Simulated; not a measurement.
Input and command of a calculation (plane waves; scalar-relativistic PAW potentials unless the input names others):

```yaml
crystal:
  lattice:
    - [0.0, 3.662103542, 3.662103542]
    - [3.662103542, 0.0, 3.662103542]
    - [3.662103542, 3.662103542, 0.0]
  atoms:
    - { symbol: Na, position: [0.0, 0.0, 0.0], spin: 2.0 }
    - { symbol: Hg, position: [0.25, 0.25, 0.25] }
    - { symbol: Hg, position: [0.75, 0.75, 0.75] }
    - { symbol: Hg, position: [0.5, 0.5, 0.5] }
basis:
  ecutwfc: 420
kpoints:
  mp_grid: { grid: [10, 10, 10] }
hamiltonian:
  xc: lda
scf:
  occupations: { method: gaussian, width: 0.1 }
  max_iter: 100
output:
  forces: true
  eigenvalues: true
  stress: true
```

```bash
dft run input.yaml --threads 1 --pin off --max-ram 1331MiB --backend cpu --events-out ev --progress --plain --runs-dir out
```

Problem. What is wrong with this input?

Solution. The program refuses it, because of a moment without spin polarisation (crystal.atoms[0].spin: not typed → 2.0). Without that key it is accepted.

Abridged log:
```
Error: inconsistent input (magnetization.spin_polarized): false but per-atom `spin:`, `per_species`, `initial_magnetization`, `magnetic_field`, or `spin_locking` is set
```